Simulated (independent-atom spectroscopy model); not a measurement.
**X-ray reflectivity of CoSi₂ / Ta / ZnO / Si**

Simulated: specular X-ray reflectivity by Parratt recursion with Névot-Croce roughness and Henke factors; no beam divergence or background; θ is the grazing angle of incidence, not 2θ. Photon energy 6930.3 eV; layers from the top.

```
layer  density (g/cm³)  thickness (nm)  roughness of its top (nm)
CoSi₂             4.54            2.35                       0.33
   Ta            15.35            6.89                        0.4
  ZnO             5.12            49.4                       0.82
   Si             2.33       substrate                       0.13
```

```
θ (°)  log₁₀ R
 0.07    -0.01
 0.09    -0.01
 0.11    -0.01
 0.13    -0.01
 0.15    -0.02
 0.17    -0.02
 0.19    -0.02
 0.21    -0.02
 0.23    -0.03
 0.25    -0.03
 0.27    -0.03
 0.29    -0.04
 0.31    -0.04
 0.33    -0.05
 0.35    -0.06
 0.37    -0.07
 0.39    -0.08
 0.41    -0.11
 0.43    -0.11
 0.45    -0.15
 0.47    -0.18
 0.49    -0.19
 0.51    -0.24
 0.53    -0.29
 0.55    -0.31
 0.57    -0.37
 0.59    -0.47
 0.61    -0.53
 0.63    -0.57
 0.65    -0.69
 0.67    -0.86
 0.69    -0.94
 0.71    -1.01
 0.73    -1.21
 0.75    -1.48
 0.77    -1.58
 0.79    -1.66
 0.81    -1.97
 0.83    -2.54
 0.85    -2.62
 0.87    -2.64
 0.89    -3.33
 0.91    -3.72
 0.93    -2.91
 0.95    -2.98
 0.97    -3.45
 0.99    -2.89
 1.01    -2.57
 1.03    -2.61
 1.05    -2.92
 1.07    -2.92
 1.09    -2.62
 1.11    -2.56
 1.13    -2.76
 1.15    -3.06
 1.17    -2.90
 1.19    -2.69
 1.21    -2.73
 1.23    -3.00
 1.25    -3.21
```

The reflectivity stays below one half from 0.55° on. Away from its ends the grid shows 4 minima deeper than 0.02 in log₁₀ R, and log₁₀ R is -3.2 at 1.25°.
